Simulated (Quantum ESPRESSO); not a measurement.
## Electric field gradients in H₄BrN (changed cell)

```xyz
12
Lattice="5.7149 0.0000 0.0000 0.0000 5.7149 0.0000 0.0000 0.0000 4.1067" Properties=species:S:1:pos:R:3 pbc="T T T"
H      0.0000     4.8702     3.5102
H      3.7021     2.8574     3.5102
H      0.0000     0.8447     3.5102
H      2.0128     2.8574     3.5102
H      2.8574     3.7021     0.5965
H      0.8447     0.0000     0.5965
H      2.8574     2.0128     0.5965
H      4.8702     0.0000     0.5965
Br     0.0000     2.8574     2.1845
Br     2.8574     0.0000     1.9222
N      0.0000     0.0000     0.0000
N      2.8574     2.8574     0.0000
```
The cell was made here from a computed Materials Project entry: Br9 and its equivalents moved by 0.04 Å along (0.00, 0.00, -1.00), space group kept. The parent is H4BrN in P4/nmm; whether this form has been observed was not checked. Stability against distortions was not tested.

Computed: field gradients by the PAW reconstruction of the field gradient on a scalar-relativistic PBE ground state (a modified build of Quantum ESPRESSO, JTH datasets), 30 Ha, k-mesh 4×4×6 through Γ.

```json
[
 {"site": "H (atoms 1, 2, 3, 4, 5, 6, …)", "site symmetry": "m", "Vzz (10²¹ V/m²)": "2.82", "η_Q": "0.00", "∣C_Q∣ (MHz)": "0.19 (²H)"},
 {"site": "Br (atoms 9, 10)", "site symmetry": "4mm", "Vzz (10²¹ V/m²)": "-0.85", "η_Q": "0.00", "∣C_Q∣ (MHz)": "6.43 (⁷⁹Br)"},
 {"site": "N (atoms 11, 12)", "site symmetry": "-4m2", "Vzz (10²¹ V/m²)": "under 0.2", "η_Q": "–", "∣C_Q∣ (MHz)": "under 0.096 (¹⁴N)"}
]
```

Quadrupole moments taken as inputs (sizes, barn, from the tables of PySCF and pymatgen): ²H 0.00286, ⁷⁹Br 0.313, ¹⁴N 0.0204.

Convention: |Vzz| is the largest principal value, η_Q = (Vxx − Vyy)/Vzz, |C_Q| = |eQVzz/h|. Cores are frozen. Against all-electron runs on small test molecules, this scheme's |Vzz| missed by −3 to +1 % on H, −5 % on Br.
